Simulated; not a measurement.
Relaxation of a relaxed FeNi cell with every coordinate shifted by Gaussian noise of σ = 0.1 Å; 2 atoms in the cell, which starts as P1 (No. 1), aP2; a = b = 2.4674 Å, c = 3.5340 Å, α = β = γ = 90.00°. The numbers are results of PBEsol (plane waves to 420 eV, PAW, scalar-relativistic), not measurements. Γ-centred k-mesh 13×13×9 on the run's cell (coarser than for final values), Fermi–Dirac smearing 0.05 eV. This is the first round of the run. Spin-polarised start, with parallel moments on Fe.

The optimiser's lines from the output (shortened; P is positive under compression):

```
relax step   1: F+E_penalty+E_count = -10253.87130872 eV  Δ(F+E_penalty+E_count) = +0.000e0 eV  max|allowed force component| = 1.036e0 eV/Å  Δτ_max = 0.0000 Å  P = +1.590 GPa  Ω = 21.515 Å³  (14 SCF iters, dr2 threshold 1.00e-7 eV, accepted)
relax step   2: F+E_penalty+E_count = -10253.90965200 eV  Δ(F+E_penalty+E_count) = -3.834e-2 eV  max|allowed force component| = 6.815e-1 eV/Å  Δτ_max = 0.0218 Å  P = +1.234 GPa  Ω = 21.462 Å³  (9 SCF iters, dr2 threshold 2.00e-7 eV, accepted)
relax step   3: F+E_penalty+E_count = -10253.94065992 eV  Δ(F+E_penalty+E_count) = -3.101e-2 eV  max|allowed force component| = 4.234e-3 eV/Å  Δτ_max = 0.0438 Å  P = +0.087 GPa  Ω = 21.502 Å³  (10 SCF iters, dr2 threshold 2.00e-7 eV, accepted)
relax step   4: F+E_penalty+E_count = -10253.94070943 eV  Δ(F+E_penalty+E_count) = -4.951e-5 eV  max|allowed force component| = 8.767e-5 eV/Å  Δτ_max = 0.0005 Å  P = +0.005 GPa  Ω = 21.509 Å³  (6 SCF iters, dr2 threshold 2.00e-7 eV, accepted)
relax step   5: F+E_penalty+E_count = -10253.94070941 eV  Δ(F+E_penalty+E_count) = +2.460e-8 eV  max|allowed force component| = 6.006e-5 eV/Å  Δτ_max = 0.0000 Å  P = +0.001 GPa  Ω = 21.510 Å³  (7 SCF iters, dr2 threshold 1.13e-9 eV, accepted)
relax step   6: F+E_penalty+E_count = -10253.94070954 eV  Δ(F+E_penalty+E_count) = -1.278e-7 eV  max|allowed force component| = 5.915e-5 eV/Å  Δτ_max = 0.0000 Å  P = +0.000 GPa  Ω = 21.510 Å³  stress off target by 2.39e-3 GPa  SCF on the basis re-selected at this cell (its energy is not comparable with the rows above)  (7 SCF iters)
```

From the first to the last row the energy changes by -0.03 eV/atom and the volume by 0.0 %. The last row is marked as not comparable with the walk above it, whose basis was carried along; it does compare with step 1, since both stand on a basis selected at the nominal cutoff for their own cell.

Later rounds, restarted from the end of this one on a renewed k-mesh, logged 4 more steps and released under 0.01 eV/atom more. The final structure after all rounds: P4/mmm (No. 123), tP2, AFLOW prototype AB_tP2_123_a_d (L1_0, as in CuAu); a = b = 2.4674 Å, c = 3.5340 Å, α = β = γ = 90.00°. Spin state reached: ferromagnetic (net 1.57 μB/atom), from parallel starting moments; other spin orders were not run from this start.

The cell that was disturbed is our relaxation of an entry of Materials Project.
